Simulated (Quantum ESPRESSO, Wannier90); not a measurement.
SnSe (Cmcm), plane waves to Wannier functions

```xyz
4
Lattice="0.0000 0.0000 4.2599 -4.2707 0.0000 0.0000 2.1353 -6.0240 0.0000" Properties=species:S:1:pos:R:3 pbc="T T T"
Sn     0.0000    -1.5507    -1.0650
Sn     0.0000     1.5507     1.0650
Se    -2.1353     1.7678    -1.0650
Se     2.1353    -1.7678     1.0650
```

Materials Project entry mp-2168; symmetrised, unrelaxed at this level. COD (Crystallography Open Database) has the formula in 3 space groups, this one among them (matched by group alone). Level: PBEsol, spinors with spin-orbit coupling; pw.x of Quantum ESPRESSO at 69 Ry with PseudoDojo potentials, 4×4×4 k-points, Wannier90. Density: 8×8×8 mesh, Gaussian smearing 0.01 Ry. With spin-orbit coupling a semilocal functional can close or falsely invert a small gap; the band order was not checked against a better method. The gap is small at this level and was sampled on the meshes and a path alone.

A tight-binding model is made by disentanglement and projection with no localisation steps (num_iter = 0), so the 32 orbitals stay atom-like: hydrogen-like Sn: s;p; Se: s;p, axes along x, y, z; frozen window up to 4.78 eV relative to the valence-band maximum. It follows pw.x to 14 meV rms for states up to 1.2 eV relative to the valence-band maximum. Matrix elements depend on this choice of orbitals and windows.

Question: What are the on-site energies relative to the valence-band maximum, and how fast do the hoppings decay?

Answer: 
| atom | orbitals | energy (eV) |
|---|---|---|
| Sn1 | s↑ s↓ | -5.32 |
| Sn1 | pz↑ pz↓ px↑ px↓ | 1.54 |
| Sn1 | py↑ py↓ | 1.42 |
| Sn2 | s↑ s↓ | -5.32 |
| Sn2 | pz↑ pz↓ px↑ px↓ | 1.54 |
| Sn2 | py↑ py↓ | 1.42 |
| Se3 | s↑ s↓ | -11.92 |
| Se3 | pz↑ pz↓ px↑ px↓ | -1.37 |
| Se3 | py↑ py↓ | -1.45 |
| Se4 | s↑ s↓ | -11.92 |
| Se4 | pz↑ pz↓ px↑ px↓ | -1.37 |
| Se4 | py↑ py↓ | -1.45 |

```tsv
distance of the centres (Å)	largest modulus (eV)
2–3	1.8
3–4	2.3
4–5	0.30
5–6	0.12
6–7	0.19
7–8	0.035
```

Effective spin-orbit constants λ of λ L·S, from the same-site elements px↑–py↑ (λ/2) and dx2-y2↑–dxy↑ (λ), where they are among the larger elements: Sn2 p 0.33 eV, Sn1 p 0.33 eV.
